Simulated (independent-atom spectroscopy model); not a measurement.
# X-ray reflectivity of NbN / Ga₂O₃ / Nb₂O₅ / GaN

Calculated: specular X-ray reflectivity by Parratt recursion with Névot-Croce roughness and Henke factors; no beam divergence or background; θ is the grazing angle of incidence, not 2θ. Photon energy 6930.3 eV; layers from the top.

```tsv
layer	density (g/cm³)	thickness (nm)	roughness of its top (nm)
NbN	8.2	38.9	0.84
Ga₂O₃	5.32	2.75	0.17
Nb₂O₅	4.26	51.5	0.92
GaN	6.15	substrate	0.59
```

| θ (°) | log₁₀ R |
| --- | --- |
| 0.06 | -0.01 |
| 0.07 | -0.01 |
| 0.08 | -0.01 |
| 0.09 | -0.01 |
| 0.1 | -0.01 |
| 0.11 | -0.02 |
| 0.12 | -0.02 |
| 0.13 | -0.02 |
| 0.14 | -0.02 |
| 0.15 | -0.02 |
| 0.16 | -0.02 |
| 0.17 | -0.02 |
| 0.18 | -0.03 |
| 0.19 | -0.03 |
| 0.2 | -0.03 |
| 0.21 | -0.03 |
| 0.22 | -0.03 |
| 0.23 | -0.04 |
| 0.24 | -0.04 |
| 0.25 | -0.04 |
| 0.26 | -0.04 |
| 0.27 | -0.05 |
| 0.28 | -0.05 |
| 0.29 | -0.05 |
| 0.3 | -0.05 |
| 0.31 | -0.06 |
| 0.32 | -0.06 |
| 0.33 | -0.06 |
| 0.34 | -0.07 |
| 0.35 | -0.07 |
| 0.36 | -0.08 |
| 0.37 | -0.08 |
| 0.38 | -0.09 |
| 0.39 | -0.10 |
| 0.4 | -0.11 |
| 0.41 | -0.12 |
| 0.42 | -0.14 |
| 0.43 | -0.16 |
| 0.44 | -0.20 |
| 0.45 | -0.25 |
| 0.46 | -0.35 |
| 0.47 | -0.51 |
| 0.48 | -0.61 |
| 0.49 | -0.65 |
| 0.5 | -0.73 |
| 0.51 | -0.86 |
| 0.52 | -1.03 |
| 0.53 | -1.20 |
| 0.54 | -1.14 |
| 0.55 | -1.04 |

The reflectivity stays below one half from 0.46° on. Away from its ends the grid shows 1 minimum deeper than 0.02 in log₁₀ R, and log₁₀ R is -1.0 at 0.55°.
